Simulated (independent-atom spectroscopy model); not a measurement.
Calculated for a thin film: kinematic factor at the mean atomic weight, Rutherford cross section in the laboratory frame with L'Ecuyer screening, area = atoms × cross section. Energy loss, isotope splitting and nuclear resonances are left out, resolution is ideal, and atoms about as light as the ion give no peak. Conditions: 2 MeV ⁴He ions, scattering angle 170°.

**Question.** Which composition gives this spectrum?

| energy (keV) | relative intensity |
| --- | --- |
| 856 | 7.3 |
| 995 | 4.2 |
| 1867 | 100.0 |

In this model the signal per atom, relative to the largest, is 0.00913 for the peak at 856, 0.0140 for the peak at 995, 1.00 for the peak at 1867.

A. Na₂PaF₁₆
B. Na₂PaF₈
C. Na₃PaF₈
D. Na₂Pa₂F₉

**Answer.** C. Assignments: 856 F, 995 Na, 1867 Pa. Intensity over signal per atom gives F 7.3/0.00913 ≈ 800, Na 4.2/0.0140 ≈ 300, Pa 100.0/1.00 ≈ 100, in the ratio 8 : 3 : 1.
